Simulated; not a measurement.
Input file for the program:

Input:
```yaml
crystal:
  lattice:
    - [-1.7289444496, 1.7289444496, 5.8829297852]
    - [1.7289444496, -1.7289444496, 5.8829297852]
    - [1.7289444496, 1.7289444496, -5.8829297852]
  atoms:
    - { symbol: Nb, position: [0.9991156178, 0.9991156178, 0.0] }
    - { symbol: Nb, position: [0.7491156178, 0.2491156178, 0.5] }
    - { symbol: As, position: [0.4168843822, 0.4168843822, 0.0] }
    - { symbol: As, position: [0.1668843822, 0.6668843822, 0.5] }
kpoints:
  mp_grid: { grid: [17, 17, 17] }
  band_path:
    path:
      - [[0.0, 0.0, 0.0], [0.0, 0.0, 0.5], [0.25, 0.25, 0.25], [0.0, 0.5, 0.0], [0.0, 0.0, 0.0], [0.5, 0.5, -0.5], [0.2715930882, 0.7284069118, -0.2715930882]]  # Γ-X-P-N-Γ-M-S
      - [[-0.2715930882, 0.2715930882, 0.2715930882], [0.0, 0.0, 0.0]]  # S_0-Γ
      - [[0.0, 0.0, 0.5], [-0.0431861764, 0.0431861764, 0.5]]  # X-R
      - [[0.5, 0.5, -0.0431861764], [0.5, 0.5, -0.5]]  # G-M
    npoints: 12
hamiltonian:
  xc: r2scan
  pseudopotentials: { kind: paw }
scf:
  n_extra_bands: 8
  convergence: { dr2_threshold: 0.0000000001 }
  occupations: { method: gaussian, width: 0.05 }
checkpoint: { write: metal.run }
output:
  forces: true
  stress: true
  eigenvalues: true
  cutoff_correction: 700 eV
  dos:
    e_range: [-15.0, 12.0]
    de: 0.05
    nscf_kmesh: { grid: [25, 25, 25] }
    projected: { site_lists: { cell: [As, Nb] } }
```

Output (shortened):

```
basis.fft_grid_basis auto: the FFT boxes are laid along the combinations [[1, 0, 1], [0, 1, 1], [0, 0, 1]] of the cell's own vectors, 3.458, 3.458 and 6.371 Å …
Pseudopotential: Nb, paw, valence charge 13
Pseudopotential: As, paw, valence charge 15
Functional definition: r2SCAN
Crystal: 4 atoms, lattice volume = 70.342 Å³
Basis set: ecut = 500 eV, 1809 PW (Γ), FFT grids on a1+a3, a2+a3, a3, exchange–correlation on 108×108×192 points (64 copies of the dense FFT grid, shifted against one another)
Bands: 36, of which v1, the nominal top of the filled ones, is band 28 counted from 1 (27 counted from 0)
Symmetry: 8 space group operations
Space group: I41md (ITA 109), of the structure as read, at distance tolerance 4.1e-5 Å
k-points: 405 of 4913 (time reversal used)
SCF iter   1: F=—  HF=-18859.568201 eV  |F-HF|=—  |Δ(HF+E_count)|=         —  Δρ=1.39e-2  dr2=1.97e-1  dr2_τ=3.58e-2  ethr=1.77e-3  ⟨swp⟩=6.0  Hψ=56360  notcnv=0  defer=13
preconditioner: auto → Kerker (q_TF=auto, 2.627 Å⁻¹)
SCF iter   2: F=—  HF=-18859.587456 eV  |F-HF|=—  |Δ(HF+E_count)|=   1.93e-2  Δρ=6.44e-3  dr2=2.93e-2  dr2_τ=3.22e-3  ethr=3.52e-4  ⟨swp⟩=2.3  Hψ=25919  notcnv=0  defer=682
SCF iter   3: F=—  HF=-18859.589100 eV  |F-HF|=—  |Δ(HF+E_count)|=   1.64e-3  Δρ=2.46e-3  dr2=2.96e-3  dr2_τ=1.36e-4  ethr=5.23e-5  ⟨swp⟩=2.7  Hψ=24902  notcnv=0  defer=682
SCF iter   4: F=—  HF=-18859.590605 eV  |F-HF|=—  |Δ(HF+E_count)|=   1.51e-3  Δρ=1.00e-3  dr2=5.16e-4  dr2_τ=2.07e-5  ethr=5.28e-6  ⟨swp⟩=3.0  Hψ=24859  notcnv=0  defer=682
SCF iter   5: F=—  HF=-18859.590986 eV  |F-HF|=—  |Δ(HF+E_count)|=   3.81e-4  Δρ=2.24e-4  dr2=3.72e-5  dr2_τ=1.32e-6  ethr=9.22e-7  ⟨swp⟩=2.4  Hψ=19333  notcnv=0  defer=682
SCF iter   6: F=—  HF=-18859.591011 eV  |F-HF|=—  |Δ(HF+E_count)|=   2.49e-5  Δρ=6.11e-5  dr2=2.96e-6  dr2_τ=1.34e-7  ethr=6.64e-8  ⟨swp⟩=2.0  Hψ=18635  notcnv=0  defer=682
SCF iter   7: F=—  HF=-18859.591009 eV  |F-HF|=—  |Δ(HF+E_count)|=   1.26e-6  Δρ=1.45e-5  dr2=2.06e-7  dr2_τ=3.61e-9  ethr=5.28e-9  ⟨swp⟩=2.0  Hψ=17991  notcnv=0  defer=682
SCF iter   8: F=—  HF=-18859.591009 eV  |F-HF|=—  |Δ(HF+E_count)|=   1.32e-7  Δρ=3.81e-6  dr2=1.04e-8  dr2_τ=2.01e-10  ethr=3.68e-10  ⟨swp⟩=2.0  Hψ=17948  notcnv=0  defer=682
SCF iter  10: F=-18859.591009 eV  HF=-18859.591009 eV  |F-HF|=3.64e-12  |Δ(HF+E_count)|=  2.00e-10  Δρ=1.70e-7  dr2=2.16e-11  dr2_τ=9.82e-13  ethr=1.00e-12  ⟨swp⟩=10.3  Hψ=54566  notcnv=0
SCF 1 converged in 10 iterations: F = -18859.591009 eV  dr2 = 2.16e-11
NSCF: frozen V_eff on 112 k-points
NSCF: frozen V_eff on 1183 k-points
SCF converged after 10 iterations
Free energy (F): -18859.591009 eV
Harris-Foulkes:  -18859.591009 eV  (|F-HF|=3.64e-12)
Internal energy: -18859.590490 eV  (E = F + TS)
E sigma→0 (E₀):  -18859.590750 eV
Entropy (-TS):   -0.000520 eV (-0.130 meV/atom)
Estimated correction to a cutoff of 700 eV: -0.007229 eV
Fermi energy:    16.105537 eV
--- Per-component energies (eV) ---
  E_band       = -538.884505
  E_kinetic    = 995.626371
  E_local      = -4363.414831  (includes V_loc(G=0)·N_el)
  E_nonlocal   = -1101.169136
  E_hartree    = 2156.977552
  E_xc         = -490.019578
  E_vxc        = -644.656610  (∫ρ·V_xc dr)
  E_paw        = -9876.789733  (= ΣΔE_a)
  E_vpaw       = 222.572385  (= ΣTr[D̂ρ^β])
  E_aug_tail   = -0.000003  (compensation charges beyond the density's cutoff)
  E_vtau       = 38.202411  (kinetic-family band-sum trace: ∫τ·v_τ [+ j·A + Jᵃ·Aᵃ] dr)
  E_ewald      = -6177.501455
  E_core_change = -3.299677  (= ΣΔE_core)
  E_smearing   = -0.000520  (= −TS)
  E_closure    = 0.000000  (closes the sum)
  Σ components = -18859.591009   (vs F -18859.591009, Δ=0.00e0)
  [band-id]    e_kinetic+e_local+e_nonlocal+2·e_hartree+e_vxc+e_vpaw+e_augmentation_tail+e_vtau = -538.884310   (vs E_band -538.884505, Δ=1.95e-4)
--- Forces (eV/Å), atoms counted from 1 ---
  atom   1  Nb     0.00000000     0.00000000     0.00077163
  atom   2  Nb     0.00000000     0.00000000     0.00077163
  atom   3  As     0.00000000     0.00000000    -0.00077335
  atom   4  As     0.00000000     0.00000000    -0.00077335
  max |Σ_I F_I| component: 3.44e-6 eV/Å
--- Stress (GPa, compression-positive) ---
        0.000406       0.000000       0.000000
        0.000000       0.000406       0.000000
        0.000000       0.000000      -0.006596
  P = ⅓ Tr σ = -0.0019 GPa (-0.019 kbar)
--- Band table (eV; the first three rows and the last of 405) ---
  k-point 0: bands = ["-40.9637", "-40.9345", "-20.1912", "-20.1912", "-20.1759", "-20.1724", "-20.1705", "-20.1690", "-20.1637", "-20.1616", "-20.1616", "-20.1591", "-16.4580", "-16.3338", "-16.3338", "-16.1912", "-16.1912", "-16.1387", "2.2613", "4.5719", …
  k-point 1: bands = ["-40.9626", "-40.9339", "-20.1915", "-20.1910", "-20.1755", "-20.1722", "-20.1712", "-20.1700", "-20.1635", "-20.1616", "-20.1608", "-20.1587", "-16.4540", "-16.3408", "-16.3396", "-16.1989", "-16.1961", "-16.1380", "2.3502", "4.6017", …
  k-point 2: bands = ["-40.9593", "-40.9322", "-20.1925", "-20.1903", "-20.1745", "-20.1735", "-20.1723", "-20.1715", "-20.1628", "-20.1614", "-20.1594", "-20.1578", "-16.4433", "-16.3606", "-16.3547", "-16.2194", "-16.2103", "-16.1373", "2.6060", "4.6790", …
  k-point 404: bands = ["-40.9488", "-40.9486", "-20.1934", "-20.1933", "-20.1729", "-20.1728", "-20.1703", "-20.1700", "-20.1624", "-20.1622", "-20.1594", "-20.1593", "-16.3537", "-16.3416", "-16.3000", "-16.2968", "-16.1880", "-16.1810", "3.2440", "3.2516", …
```

Cost: roughly 9 core-minutes on shared cores.

Space group I4_1md. The r²SCAN relaxation kept the symmetry of its start. No spin polarisation was allowed. A small band overlap can be real or an error of a semilocal functional. Scalar-relativistic: spin–orbit coupling is off unless named, which matters more the heavier the elements.

Potentials: the later of the program's two PAW sets.

The program is a plane-wave DFT code.
